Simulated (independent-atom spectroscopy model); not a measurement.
Electron backscattering and penetration of La₂Ti₂O₇

Material: La₂Ti₂O₇, density 5.781 g/cm³ (from a DFT-relaxed cell). Monte Carlo simulation with 6000 electron tracks, free-atom Dirac elastic cross sections and the Joy-Luo stopping power; no straggling, secondaries or channelling.

Input settings:

```yaml
task: "sem"
elements: ["La", "Ti", "O"]
counts: [2, 2, 7]
density: 5.781   # g/cm^3
beam_energy: [15, 25, 30]   # keV
tilt: 0   # deg
```

Beam tilt 0° from the normal.

```csv
beam (keV),backscatter coefficient,mean exit energy / beam energy,depth holding 99 % of tracks (nm),median deposition depth (nm),radius holding 90 % of exits (nm)
15,0.32,0.70,1000,310,560
25,0.32,0.70,2300,730,1300
30,0.33,0.70,3000,950,1800
```

Run: 2.9 s of CPU time on 1 thread of Intel(R) Xeon(R) Processor @ 2.60GHz (shared host), peak memory 0.87 GiB.
